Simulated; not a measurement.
The relaxed structure here is a generated cell of W: the first start was made by a random draw of sites in a space group, and the end was not matched to a known phase here, so it may be hypothetical. Known forms of W include space group No. 229.

A relaxed structure of W. Space group P6/mmm (No. 191). Calculation: r2SCAN (plane waves to 500 eV, PAW, scalar-relativistic).

Space group P6/mmm (No. 191); a = 5.357 Å, b = 5.357 Å, c = 2.655 Å, α = 90.00°, β = 90.00°, γ = 120.00°

| atom | site | symmetry | x | y | z |
|---|---|---|---|---|---|
| W | 3f | mmm | 0.0000 | 0.5000 | 0.0000 |
| W | 1b | 6/mmm | 0.0000 | 0.0000 | 0.5000 |

```yaml
volume_per_atom: 16.49 Å³
band_gap: zero (metallic)
Density of states at the Fermi level: about 0.61 states/eV/atom (0.05 eV Fermi–Dirac broadening, 10×10×17 k-mesh)
shortest_distances: W–W 2.65 Å
k-mesh: 10×10×17
```

Band energies at high-symmetry points (eV from the Fermi level; labels of this space group; no spin-orbit coupling), from −5 eV up to 1.7 eV:

```csv
point,energies
Γ,-3.69 -3.69 -2.18 -0.32 -0.32 0.03 0.03 0.04 0.44 0.48 0.48
M,-4.68 -4.41 -3.68 -3.31 -2.71 -2.51 -2.31 -2.21 -2.00 1.17 1.23 1.45
K,-4.47 -3.72 -3.72 -3.18 -2.95 -2.95 -2.53 -2.53 -2.15
A,-4.63 -4.63 -3.68 -3.22 -3.22 -3.11 -3.11 -3.04 -0.55 -0.55 -0.07 1.23 1.23
L,-4.23 -3.80 -3.77 -3.55 -3.35 -1.72 -1.23 -0.60 -0.23 0.30 0.76
H,-3.16 -3.16 -2.25 -2.25 -1.84 -0.75 -0.04 1.55 1.55 1.66 1.66
```

No spin polarisation in the result.

The run could not lose the symmetry of its start, so the end can be a saddle point.
